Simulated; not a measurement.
**Formation energy of antiAuCu3-structured Ac3Sn**

Method: PBEsol, scalar-relativistic; no spin polarisation; PAW, 600 eV, Γ-centred 6×6×6 mesh, 0.05 eV Gaussian smearing; PAW files: the program's generated set soft_2.

The start was a prototype's sites filled with these elements, not a measured cell.

The structure is cubic, space group Pm-3m (No. 221). Conventional cell: a = 5.215 Å, b = 5.215 Å, c = 5.215 Å, α = 90.00°, β = 90.00°, γ = 90.00°. Ac (site symmetry 4/mmm) is surrounded by 8 Ac at 3.69 Å and 4 Sn at 3.69 Å. Sn (site symmetry m-3m) is surrounded by 12 Ac at 3.69 Å. (Neighbours are counted to 15 % beyond the shortest distance.)

The elements were computed in their standard states with the same datasets, cutoff and functional (metals past bismuth relaxed, though not below 94.5 % of their measured volumes, the rest of the way estimated from pressure and bulk modulus). Tin is taken as white (β) tin. Absolute energies hang on the potentials; compare differences alone.

Energy of the relaxed cell (4 atoms, smearing extrapolated to zero): -53526.449 eV. Elements, in eV/atom: Ac -15858.377, Sn -5949.784.

**Question.** What is the formation energy?

**Answer.** [-53526.449 − (3 × -15858.377 + 1 × -5949.784)] / 4 = -0.38 eV/atom, or -37 kJ per mole of atoms.

The value is for 0 K, without zero-point energy. A negative value shows stability against the elements alone, not against other compounds or structures.

With 77 valence electrons in the calculation's cell and no magnetic order, the bands, two electrons each, can't all be full or empty: band theory demands a metal.

For elements this heavy, spin–orbit coupling would shift levels and gaps; it isn't included here.

Time and hardware: 5 of the runs behind this (PBEsol single point; inputs of 4 atoms) took 5.1 to 19 s of wall time each (median 5.2 s), on 4 threads (processor not recorded). The program was a development build.
